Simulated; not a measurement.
A plane-wave DFT run (scalar-relativistic PAW potentials unless the input names others): input and command.

```yaml
crystal:
  lattice:
    - [4.6267519432, 0.0, 0.0]
    - [0.0, 4.6267519432, 0.0]
    - [0.0, 0.0, 5.054522516]
  atoms:
    - { symbol: O, position: [0.5990573903, 0.2451708094, 0.495351281] }
    - { symbol: O, position: [0.4009426097, 0.7548291906, -0.004648719] }
    - { symbol: O, position: [0.7451708094, 0.9009426097, 0.245351281] }
    - { symbol: O, position: [0.2548291906, 0.0990573903, 0.745351281] }
    - { symbol: O, position: [0.7548291906, 0.4009426097, 1.004648719] }
    - { symbol: O, position: [0.2451708094, 0.5990573903, 0.504648719] }
    - { symbol: O, position: [0.9009426097, 0.7451708094, 0.754648719] }
    - { symbol: O, position: [0.0990573903, 0.2548291906, 0.254648719] }
    - { symbol: O, position: [0.9801906247, 0.0198093753, 0.75] }
    - { symbol: O, position: [0.0198093753, 0.9801906247, 0.25] }
    - { symbol: O, position: [0.5198093753, 0.5198093753, 0.5] }
    - { symbol: O, position: [0.4801906247, 0.4801906247, 0.0] }
basis:
  ecutwfc: 420
kpoints:
  mp_grid: { grid: [6, 6, 6] }
hamiltonian:
  xc: pbesol
scf:
  occupations: { method: fixed }
  max_iter: 75
output:
  forces: true
  eigenvalues: true
  stress: true
```

```bash
dft run input.yaml --threads 2 --pin off --max-ram 3584MiB --backend cpu --events-out ev --progress --plain --runs-dir out
```

Abridged log:
```
Pseudopotentials: kind: paw
Pseudopotential: O, paw, valence charge 6, recommended cutoff 420 eV (normal)
Functional definition: PBEsol
Crystal: 12 atoms, lattice volume = 108.201 Å³
Basis set: ecut = 420 eV, 2137 PW (Γ), exchange–correlation on 64×64×72 points (8 copies of the dense FFT grid, shifted against one another)
Bands: 48, of which v1, the nominal top of the filled ones, is band 36 counted from 1 (35 counted from 0)
Symmetry: 8 space group operations
Space group: P41212 (ITA 92), of the structure as read, at distance tolerance 4.8e-5 Å
k-points: 40 of 216 (time reversal used)
Initial density: superposition of atomic densities (neutral atoms: chi_scale 0, normalization atom), corrected by the library's trained network
Initial wavefunctions: pseudopotential atomic-orbital guess
Functional: x = pbesol(κ = 0.804, μ = 0.12345679), c = pbesol(β = 0.046)
SCF iter   1: F=—  HF=-6691.314365 eV  |F-HF|=—  |Δ(HF+E_count)|=         —  Δρ=2.40e-2  dr2=3.34e-1  ethr=1.77e-3  ⟨swp⟩=4.7  Hψ=6301  notcnv=0  defer=356
SCF iter   2: F=—  HF=-6691.254013 eV  |F-HF|=—  |Δ(HF+E_count)|=   6.04e-2  Δρ=1.17e-2  dr2=9.09e-2  ethr=4.63e-4  ⟨swp⟩=2.3  Hψ=3228  notcnv=0  defer=383
SCF iter   3: F=—  HF=-6691.237547 eV  |F-HF|=—  |Δ(HF+E_count)|=   1.65e-2  Δρ=5.22e-3  dr2=1.20e-2  ethr=1.26e-4  ⟨swp⟩=2.0  Hψ=2876  notcnv=0  defer=154
automatic band count: iteration 3 solves 42 bands in place of 48: the levels show a gap, and the empty bands left out lie too high to hold charge; the band table lists the bands solved (type scf.n_extra_bands for more)
SCF iter   4: F=—  HF=-6691.235501 eV  |F-HF|=—  |Δ(HF+E_count)|=   2.05e-3  Δρ=1.38e-3  dr2=9.59e-4  ethr=1.67e-5  ⟨swp⟩=3.0  Hψ=3116  notcnv=0  defer=156
SCF iter   5: F=—  HF=-6691.235555 eV  |F-HF|=—  |Δ(HF+E_count)|=   5.46e-5  Δρ=1.98e-4  dr2=3.15e-5  ethr=1.33e-6  ⟨swp⟩=2.0  Hψ=3040  notcnv=0  defer=156
SCF iter   6: F=—  HF=-6691.235207 eV  |F-HF|=—  |Δ(HF+E_count)|=   3.49e-4  Δρ=2.25e-5  dr2=5.15e-7  ethr=4.37e-8  ⟨swp⟩=2.2  Hψ=2724  notcnv=0  defer=80
SCF iter   7: F=-6691.235207 eV  HF=-6691.235207 eV  |F-HF|=8.58e-9  |Δ(HF+E_count)|=   3.33e-7  Δρ=4.85e-6  dr2=2.68e-8  ethr=1.39e-10  ⟨swp⟩=10.0  Hψ=7507  notcnv=0
SCF 1 converged in 7 iterations: F = -6691.235207 eV  dr2 = 2.68e-8
SCF converged after 7 iterations
Free energy (F): -6691.235207 eV
Harris-Foulkes:  -6691.235207 eV  (|F-HF|=8.58e-9)
Internal energy: -6691.235207 eV  (E = F + TS)
E sigma→0 (E₀):  -6691.235207 eV
Fermi energy:    4.057729 eV
--- Forces (eV/Å), atoms counted from 1 ---
  atom   1  O     -1.41615690     2.01906888     0.34401931
  atom   2  O      1.41615690    -2.01906888     0.34401931
  atom   3  O      2.01906888     1.41615690     0.34401931
  atom   4  O     -2.01906888    -1.41615690     0.34401931
  atom   5  O     -2.01906888     1.41615690    -0.34401931
  atom   6  O      2.01906888    -1.41615690    -0.34401931
  atom   7  O      1.41615690     2.01906888    -0.34401931
  atom   8  O     -1.41615690    -2.01906888    -0.34401931
  atom   9  O      0.44735029    -0.44735029     0.00000000
  atom  10  O     -0.44735029     0.44735029     0.00000000
  atom  11  O     -0.44735029    -0.44735029     0.00000000
  atom  12  O      0.44735029     0.44735029     0.00000000
--- Stress (GPa, compression-positive) ---
        1.387173       0.000000       0.000000
        0.000000       1.387173       0.000000
        0.000000       0.000000      23.827536
  P = ⅓ Tr σ = 8.8673 GPa (88.673 kbar)
```

One setting here is unusual or wrong in general: fixed occupations typed without regard to the gap (scf.occupations: {"method": "gaussian", "width": 0.02} → {"method": "fixed"}). For this cell it did little harm to the result: the run converged in 7 SCF iterations (reference: 7) with an energy at zero smearing within 0.01 meV/atom of the reference's, pressure 8.87 GPa, largest force 2.490 eV/Å, gap on the mesh 0.48 eV. A reference run from the same start on usual settings converged with pressure 8.87 GPa, largest force 2.490 eV/Å, gap on the mesh 0.48 eV.

Time: 15 s on 2 threads of Arm Neoverse N1, on a shared host, peak memory 0.39 GiB.